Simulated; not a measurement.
A starting guess for Ga$_{2}$O$_{3}$:

```yaml
crystal:
  lattice:
    - [1.39068, 0.80291, 6.45566]
    - [-1.39068, 0.80291, 6.45566]
    - [0.00000, -1.60582, 6.45566]
  atoms:
    - { symbol: Ga, position: [0.39900, 0.39900, 0.39900] }
    - { symbol: Ga, position: [0.60100, 0.60100, 0.60100] }
    - { symbol: O, position: [0.00000, 0.00000, 0.00000] }
    - { symbol: O, position: [0.20800, 0.20800, 0.20800] }
    - { symbol: O, position: [0.79200, 0.79200, 0.79200] }
```

What pressure and largest force component does the unnamed program at the r²SCAN+D4 level (PAW) find here?

24.5 GPa and 7.21 eV/Å.

Cell and atoms are relaxed under the start's symmetry. What changes?

The volume grows by 22.7 % and the energy changes by -729 meV/atom; space group R-3m. Structure at the end of this relaxation, on a 10×10×10 k-mesh:
```yaml
crystal:
  lattice:
    - [1.48956, 0.86000, 6.90606]
    - [-1.48956, 0.86000, 6.90606]
    - [0.00000, -1.71999, 6.90606]
  atoms:
    - { symbol: Ga, position: [0.40057, 0.40057, 0.40057] }
    - { symbol: Ga, position: [0.59943, 0.59943, 0.59943] }
    - { symbol: O, position: [0.00000, 0.00000, 0.00000] }
    - { symbol: O, position: [0.23125, 0.23125, 0.23125] }
    - { symbol: O, position: [0.76875, 0.76875, 0.76875] }
```

The cell is a constructed one: a structure type filled with these elements; neither database checked (COD, Materials Project) lists it. It is not the phase usual at ambient conditions (β-Ga$_{2}$O$_{3}$, space group No. 12). The cell was relaxed with r²SCAN+D4 under the symmetry of its start; its stability against distortions is not shown here.

Potentials: the later of the program's two PAW sets.
